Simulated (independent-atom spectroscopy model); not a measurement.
Ion backscattering of NaScSe₂

Material: NaScSe₂, density 4.085 g/cm³ (from a cell in the Crystallography Open Database). Simulated ion backscattering from a thin film (Rutherford cross sections with L'Ecuyer screening, mean atomic weights, no energy loss or resonances); ideal resolution, and atoms about as light as the ion give no peak.

Input settings:

```yaml
task: "rbs"
elements: ["Na", "Sc", "Se"]
counts: [1, 1, 2]
density: 4.085   # g/cm^3
ion: "Li"
ion_energy: 2.0   # MeV
scattering_angle: 170   # deg
```

Conditions: 2 MeV ⁷Li ions, scattering angle 170°.

```tsv
energy (keV)	assignment	relative intensity	kinematic factor	cross section (b/sr)
572	Na	4.4	0.2860	0.295
1071	Sc	18.5	0.5354	1.24
1404	Se	100.0	0.7021	3.34
```

Q: How do the shares of the listed intensity compare with the atomic fractions?

A: Se: 81.3 % of the intensity, 50.0 % of the atoms; Sc: 15.1 % of the intensity, 25.0 % of the atoms; Na: 3.6 % of the intensity, 25.0 % of the atoms. The Rutherford cross section grows roughly as Z².
